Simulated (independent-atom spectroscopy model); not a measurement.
**Angle-resolved photoemission from 0.79 nm V on GaAs**

Calculated: angle-resolved photoelectron peak ratio of a uniform film on a substrate, with effective attenuation lengths from TPP-2M inelastic mean free paths (nominal band gaps) corrected for elastic scattering by the single-scattering albedo, Dirac-Hartree-Slater cross sections, magic-angle geometry in the dipole approximation. Angles are from the surface normal. Film V (5.47 g/cm³) on GaAs (5.32 g/cm³), photon energy 5414.7 eV, peaks V 2s (film) and As 2p3/2 (substrate).

Attenuation lengths: 6.31 nm for the film peak in the film, 5.50 nm for the substrate peak in the film and 6.23 nm in the substrate.

The ratio is R = R∞·[1 − exp(−d/(L_f cos θ))]/exp(−d/(L_s cos θ)), with L_f and L_s the first two lengths and R∞ = 0.9675 the ratio of the bulk signals, which holds the third.

```
emission angle (°)  film/substrate ratio
                 0                 0.131
                10                 0.134
                20                 0.141
                30                 0.154
                40                 0.176
                45                 0.192
                50                 0.214
                55                 0.244
```
